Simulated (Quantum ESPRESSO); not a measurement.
Field gradients of TiH8(NF3)2 from a PBE PAW density (pw.x of a modified build of Quantum ESPRESSO, JTH datasets) with the all-electron reconstruction of Petrilli and co-workers, 30 Ha, k-mesh 5×5×5 through Γ:

```
TiF6H8N2
1.0
    5.87830     0.00000     0.00000
   -2.93915     5.09076     0.00000
    0.00000     0.00000     4.62409
Ti H N F
1 8 2 6
Direct
  0.00000   0.00000   0.00000
  0.33333   0.66667   0.08786
  0.66667   0.33333   0.91214
  0.23915   0.47830   0.38619
  0.76085   0.52170   0.61381
  0.52170   0.76085   0.38619
  0.47830   0.23915   0.61381
  0.23915   0.76085   0.38619
  0.76085   0.23915   0.61381
  0.33333   0.66667   0.30881
  0.66667   0.33333   0.69119
  0.15194   0.84806   0.76997
  0.84806   0.15194   0.23003
  0.15194   0.30388   0.76997
  0.84806   0.69612   0.23003
  0.69612   0.84806   0.76997
  0.30388   0.15194   0.23003
```
Geometry: a computed entry of the Materials Project; it was not checked against measured cells. It is TiH8(NF3)2 in P-3m1; whether this form has been observed was not checked. Stability against distortions was not tested. Forces on the atoms reach 0.23 eV/Å at this level. The run has no spin polarisation.

Vzz is the sum of three terms, each taken along its main axis: the smooth valence density, the ions (nucleus and frozen core) with the augmentation charges of all other spheres, and the all-electron minus smooth density in the atom's own sphere. The split hangs on the datasets.  Cores are frozen. Against all-electron runs on small test molecules, this scheme's |Vzz| missed by −3 to +1 % on H, under 1 % on N, −6 to +4 % (−29 % in KF) on F. Ti had no test against all-electron runs.

| site | smooth valence density | ions and other spheres | own sphere | Vzz (a.u.) |
|---|---|---|---|---|
| Ti (atom 1) | -0.010 | 0.012 | ? | ? |
| H1 (atoms 2, 3) | -0.996 | 1.330 | ? | ? |
| H2 (atoms 4, 5, 6, 7, 8, 9) | -1.132 | 1.455 | ? | ? |
| N (atoms 10, 11) | 0.053 | -0.032 | ? | ? |
| F (atoms 12, 13, 14, 15, 16, 17) | -0.244 | 0.338 | ? | ? |

Q: What belongs in the gaps?

A: 
- Ti (atom 1), own sphere: 0.069
- Ti (atom 1), Vzz (a.u.): 0.070
- H1 (atoms 2, 3), own sphere: -0.004
- H1 (atoms 2, 3), Vzz (a.u.): 0.331
- H2 (atoms 4, 5, 6, 7, 8, 9), own sphere: -0.004
- H2 (atoms 4, 5, 6, 7, 8, 9), Vzz (a.u.): 0.319
- N (atoms 10, 11), own sphere: 0.026
- N (atoms 10, 11), Vzz (a.u.): 0.047
- F (atoms 12, 13, 14, 15, 16, 17), own sphere: 0.363
- F (atoms 12, 13, 14, 15, 16, 17), Vzz (a.u.): 0.457
